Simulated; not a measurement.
KNbO₃ (cubic perovskite)

```
CELL_PARAMETERS angstrom
      4.02662     0.00000     0.00000
      0.00000     4.02662     0.00000
      0.00000     0.00000     4.02662
ATOMIC_POSITIONS crystal
  K  0.00000 0.00000 0.00000
  Nb 0.50000 0.50000 0.50000
  O  0.00000 0.50000 0.50000
  O  0.50000 0.50000 0.00000
  O  0.50000 0.00000 0.50000
```

The slice is a {100} plane (indices of the conventional cell) through the point (0.500, 0.000, 0.500) (fractional), spanned by u = [100] and v = [010] in vectors of this cell: u (4.03 Å) and v (4.03 Å, at 90° to u). It covers one period; positions are fractions (u, v).

These are PBE (plane waves to 420 eV, PAW, scalar-relativistic) values and carry that method's errors. k mesh 8×8×8. Near the nuclei the fields are pseudised (PAW); where an atom keeps semicore shells as valence, they peak there. KNbO3 is run without spin polarisation. KNbO3 was relaxed with its symmetry unable to fall. The PAW data are the program's earlier set. This is a high-temperature form of KNbO3.

Three fields on this plane, each scaled to ten steps between its own extremes (0 low, 9 high; the total valence density on a logarithmic scale, the potential cut 8 eV below its top; x marks points blanked near nuclei; v = 0 in the bottom row):

Map A
```
|xxxxxx00000000000000000xxxxx|
|xxxxxx00000000000000000xxxxx|
|xxxxx0000000000000000000xxxx|
|xxxx000000000000000000000xxx|
|xxx00000000000000000000000xx|
|0001110000000000000000011100|
|0012221100000000000001122210|
|0024432100000000000001234420|
|xxx775321000xxxxx000123577xx|
|xxxx9742100xxxxxxx0012479xxx|
|xxxxx74210xxxxxxxxx01247xxxx|
|xxxxxx210xxxxxxxxxxx012xxxxx|
|xxxxxx000xxxxxxxxxxx000xxxxx|
|xxxxxx000xxxxxxxxxxx000xxxxx|
|xxxxxx000xxxxxxxxxxx000xxxxx|
|xxxxxx210xxxxxxxxxxx012xxxxx|
|xxxxx74210xxxxxxxxx01247xxxx|
|xxxx9742100xxxxxxx0012479xxx|
|xxx775321000xxxxx000123577xx|
|0024432100000000000001234420|
|0012221100000000000001122210|
|0001110000000000000000011100|
|xxx00000000000000000000000xx|
|xxxx000000000000000000000xxx|
|xxxxx0000000000000000000xxxx|
|xxxxxx00000000000000000xxxxx|
|xxxxxx00000000000000000xxxxx|
|xxxxxx00000000000000000xxxxx|
```

Map B
```
|xxxxxx76432100000123467xxxxx|
|xxxxxx75432100000123457xxxxx|
|xxxxx8654321111111234568xxxx|
|xxxx876543222222222345678xxx|
|xxx87654433333333333445678xx|
|8887765444444444444444567788|
|8887665444555666555444566788|
|9998765555667777766555567899|
|xxx987666678xxxxx876666789xx|
|xxxx9876778xxxxxxx8776789xxx|
|xxxxx98778xxxxxxxxx87789xxxx|
|xxxxxx988xxxxxxxxxxx889xxxxx|
|xxxxxx988xxxxxxxxxxx889xxxxx|
|xxxxxx988xxxxxxxxxxx889xxxxx|
|xxxxxx988xxxxxxxxxxx889xxxxx|
|xxxxxx988xxxxxxxxxxx889xxxxx|
|xxxxx98778xxxxxxxxx87789xxxx|
|xxxx9876778xxxxxxx8776789xxx|
|xxx987666678xxxxx876666789xx|
|9998765555667777766555567899|
|8887665444555666555444566788|
|8887765444444444444444567788|
|xxx87654433333333333445678xx|
|xxxx876543222222222345678xxx|
|xxxxx8654321111111234568xxxx|
|xxxxxx75432100000123457xxxxx|
|xxxxxx76432100000123467xxxxx|
|xxxxxx76432100000123467xxxxx|
```

Map C
```
|xxxxxx94210000000001249xxxxx|
|xxxxxx73100000000000137xxxxx|
|xxxxx9521000000000001259xxxx|
|xxxx753100000000000001357xxx|
|xxx54311000001110000011345xx|
|1222211000011222110000112222|
|0011100001123454321100001110|
|0000000011357999753110000000|
|xxx000001359xxxxx953100000xx|
|xxxx0001247xxxxxxx7421000xxx|
|xxxxx00125xxxxxxxxx52100xxxx|
|xxxxxx012xxxxxxxxxxx210xxxxx|
|xxxxxx002xxxxxxxxxxx200xxxxx|
|xxxxxx001xxxxxxxxxxx100xxxxx|
|xxxxxx002xxxxxxxxxxx200xxxxx|
|xxxxxx012xxxxxxxxxxx210xxxxx|
|xxxxx00125xxxxxxxxx52100xxxx|
|xxxx0001247xxxxxxx7421000xxx|
|xxx000001359xxxxx953100000xx|
|0000000011357999753110000000|
|0011100001123454321100001110|
|1222211000011222110000112222|
|xxx54311000001110000011345xx|
|xxxx753100000000000001357xxx|
|xxxxx9521000000000001259xxxx|
|xxxxxx73100000000000137xxxxx|
|xxxxxx94210000000001249xxxxx|
|xxxxxx95210000000001259xxxxx|
```

Question: Assign the maps to these fields: density of the lowest conduction band (whole band as if filled, smooth part); density of the highest valence band (whole band, smooth part); valence electron density.

Answer: A is the density of the lowest conduction band (whole band as if filled, smooth part); B is the valence electron density; C is the density of the highest valence band (whole band, smooth part).
